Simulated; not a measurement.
# Settings compared: Rb₂IrF₆

The command:

```bash
dft run input.yaml --threads 1 --pin off --max-ram 2560MiB --backend cpu --events-out ev --progress --plain --runs-dir out
```

The input file (plane waves):

```yaml
crystal:
  lattice:
    - [6.05057463, 0.0, 0.0]
    - [-3.02528681, 5.23995385, 0.0]
    - [0.0, 0.0, 4.86090442]
  atoms:
    - { symbol: F, position: [0.1626, 0.8374, 0.226] }
    - { symbol: F, position: [0.1626, 0.3252, 0.226] }
    - { symbol: F, position: [0.6748, 0.8374, 0.226] }
    - { symbol: F, position: [0.8374, 0.1626, 0.774] }
    - { symbol: F, position: [0.3252, 0.1626, 0.774] }
    - { symbol: F, position: [0.8374, 0.6748, 0.774] }
    - { symbol: Rb, position: [0.3333, 0.6667, 0.7088] }
    - { symbol: Rb, position: [0.6667, 0.3333, 0.2912] }
    - { symbol: Ir, position: [0.0, 0.0, 0.0] }
  symmetry: { tolerance: 0.0003 }
kpoints:
  mp_grid: { grid: [4, 4, 4], shift: [0, 0, 0] }
magnetization:
  spin_polarized: false
scf:
  occupations: { method: gaussian, width: 0.0541 }
hamiltonian:
  pseudopotentials: { kind: paw }
  xc: r2scan
basis:
  ecutwfc: 500
output:
  forces: true
  stress: true
  eigenvalues: true
  write_density: true
  write_potential: true
  elf: true
  volumetric_format: npy
```

Origin of the cell: a known structure type with other elements, at an estimated volume, so it need not be a known compound.

Output of this run (shortened):

```
Warning: the atoms were moved onto the symmetric positions of the space group found under crystal.symmetry.tolerance 3.0e-4 (fractional; no operation is sought that the atoms, as they stand i […]
Pseudopotentials: kind: paw
Pseudopotential: F, paw, valence charge 7, recommended cutoff 500 eV (meta_gga), F.paw
Pseudopotential: Rb, paw, valence charge 9, recommended cutoff 500 eV (meta_gga), Rb.paw
Pseudopotential: Ir, paw, valence charge 17, recommended cutoff 500 eV (meta_gga), Ir.paw
Functional definition: r2SCAN
  exchange = r2scan_x(k0 = k0, k1 = k1, a1 = a1)
  correlation = r2scan_c
Crystal: 9 atoms, lattice volume = 154.114 Å³
Basis set: ecut = 500 eV, 3869 PW (Γ), exchange–correlation on 180×180×144 points (64 copies of the dense FFT grid, shifted against one another)
Bands: 48, of which v1, the nominal top of the filled ones, is band 39 counted from 1 (38 counted from 0)
[… 12 lines left out …]
Initial density: superposition of atomic densities (neutral atoms: chi_scale 0, normalization atom), corrected by the library's trained network
Functional: x = r2scan, c = r2scan; τ floored in thin density (d = 2e-4 eV/Å³)
SCF iter   1: F=—  HF=-23366.913150 eV  Δρ=9.83e-3  dr2=1.27e-1  dr2_τ=3.54e-1  defer=15
SCF iter   2: F=—  HF=-23367.072881 eV  Δρ=1.01e-2  dr2=1.14e-1  dr2_τ=7.75e-3  defer=43
SCF iter   3: F=—  HF=-23367.075389 eV  Δρ=1.14e-2  dr2=1.35e-1  dr2_τ=1.04e-2  defer=43
SCF iter   4: F=—  HF=-23367.067867 eV  Δρ=5.73e-3  dr2=6.72e-2  dr2_τ=9.60e-4  defer=43
SCF iter   5: F=—  HF=-23367.060990 eV  Δρ=4.11e-3  dr2=3.17e-2  dr2_τ=7.80e-4  defer=43
SCF iter   6: F=—  HF=-23367.055405 eV  Δρ=1.07e-3  dr2=2.02e-3  dr2_τ=9.98e-5  defer=43
SCF iter   7: F=—  HF=-23367.055525 eV  Δρ=2.82e-4  dr2=9.87e-5  dr2_τ=1.17e-5  defer=43
SCF iter   8: F=—  HF=-23367.055430 eV  Δρ=6.18e-5  dr2=4.09e-6  dr2_τ=5.18e-7  defer=43
SCF iter   9: F=—  HF=-23367.055431 eV  Δρ=1.03e-5  dr2=1.45e-7  dr2_τ=1.92e-8  defer=43
SCF iter  10: F=-23367.055431 eV  HF=-23367.055431 eV  Δρ=3.48e-6  dr2=8.85e-9  dr2_τ=1.78e-9
SCF 1 converged in 10 iterations: F = -23367.055431 eV  dr2 = 8.85e-9
SCF converged after 10 iterations
Free energy (F): -23367.055431 eV
Harris-Foulkes:  -23367.055431 eV  (|F-HF|=8.28e-9)
Internal energy: -23367.021227 eV  (E = F + TS)
E sigma→0 (E₀):  -23367.038329 eV
Entropy (-TS):   -0.034204 eV (-3.800 meV/atom)
Fermi energy:    3.704206 eV
--- Per-component energies (eV) ---
  E_band       = -831.702158
  E_kinetic    = 2242.986576
  E_local      = -7550.937736  (includes V_loc(G=0)·N_el)
  E_nonlocal   = 854.467733
  E_hartree    = 2791.891727
  E_xc         = -975.213212
  E_vxc        = -1324.647487  (∫ρ·V_xc dr)
  E_paw        = -15733.489053  (= ΣΔE_a)
  E_vpaw       = -725.452564  (= ΣTr[D̂ρ^β])
  E_aug_tail   = 0.006267  (compensation charges beyond the density's cutoff)
  E_vtau       = 88.091251  (kinetic-family band-sum trace: ∫τ·v_τ [+ j·A + Jᵃ·Aᵃ] dr)
  E_ewald      = -4995.934431
  E_core_change = -0.799097  (= ΣΔE_core)
  E_smearing   = -0.034204  (= −TS)
  Σ components = -23367.055431   (vs F -23367.055431, Δ=0.00e0)
--- Forces (eV/Å), atoms counted from 1 ---
  atom   1  F     -1.108587     0.640043    -0.809163
[… 3 lines left out …]
  atom   5  F     -1.108587    -0.640043     0.809163
  atom   6  F      0.000000     1.280086     0.809163
  atom   7  Rb     0.000000     0.000000     0.040738
  atom   8  Rb    -0.000000    -0.000000    -0.040738
  atom   9  Ir    -0.000000     0.000000     0.000000
  max |Σ_I F_I| component: 2.22e-16 eV/Å
--- Stress (GPa, compression-positive) ---
       -7.550422       0.000000      -0.000000
        0.000000      -7.550422      -0.000000
       -0.000000      -0.000000      -6.412612
  P = ⅓ Tr σ = -7.1712 GPa (-71.712 kbar)
```

The same input was run again with these changes:

1. `hamiltonian.hubbard` default → { sites: [{ species: Ir, l: d, u_eff: 5.0 }], double_counting: fll }
2. `kpoints.mp_grid.grid` [4, 4, 4] → [5, 5, 5]
3. `scf.occupations.width` 0.0541 → default; `scf.occupations.method` gaussian → tetrahedron
4. `scf.mixing.algorithm` default → msr1; `scf.mixing.beta` default → 0.9; `scf.mixing.ndim` default → 2; `scf.eigensolver.kind` default → davidson

```csv
run,end,SCF iterations,P (GPa),max force component (eV/Å),moment (μB),ΔE(σ→0) (meV/atom)
base,converged,10,-7.17,1.280,–,0
1,converged,13,-6.66,1.233,–,–
2,converged,10,-7.17,1.280,–,-0.01
3,converged,9,-7.20,1.279,–,0.06
4,converged,33,-7.17,1.280,–,0.00
```

Energies are compared only where functional, datasets, charge and starting cell are the same.

Caveats of the base run: no moments, though an odd count or open d shells may carry them; no spin-orbit coupling, though heavy elements are present; the k mesh is coarse if the cell is a metal.

Run 3: forces and stress under tetrahedra may miss the slope of the energy.

The base run took 18 s on 1 thread of Intel(R) Xeon(R) Platinum 8375C CPU @ 2.90GHz (Ice Lake) (shared host), peak memory 0.81 GiB, from the program's own first density.
